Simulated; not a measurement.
MgSe:
```xyz
2
Lattice="0.0000 2.7361 2.7361 2.7361 0.0000 2.7361 2.7361 2.7361 0.0000" Properties=species:S:1:pos:R:3 pbc="T T T"
Se     0.0000     0.0000     0.0000
Mg     2.7361     2.7361     2.7361
```

Relaxed with r²SCAN. Special points in fractions of this cell's reciprocal vectors: Γ (0.000, 0.000, 0.000); X (0.500, 0.000, 0.500); U (0.625, 0.250, 0.625); K (0.375, 0.375, 0.750); L (0.500, 0.500, 0.500); W (0.500, 0.250, 0.750).

Question: List the band energies nearest the valence-band maximum at these points for DFT-r²SCAN with PAW potentials.

Answer: In eV from the valence-band maximum; about four levels below and three above (degenerate sets whole), none deeper than 8.9 eV; points with the same levels are listed once.

```
k              below                above
-  -----------------  -------------------
Γ     0.00 0.00 0.00  3.44 8.03 8.03 8.03
X  -4.25 -1.79 -1.79      2.48 4.56 12.75
U  -3.76 -3.28 -1.44       3.69 6.91 9.66
L  -4.91 -0.60 -0.60       4.52 6.72 6.72
W  -3.30 -3.30 -2.47  5.15 7.72 8.24 8.24
```

Space group Fm-3m (rock salt). Symmetry was held in the r²SCAN relaxation. Spin–orbit coupling is left out wherever it is not named.

Potentials: the later of the program's two PAW sets.
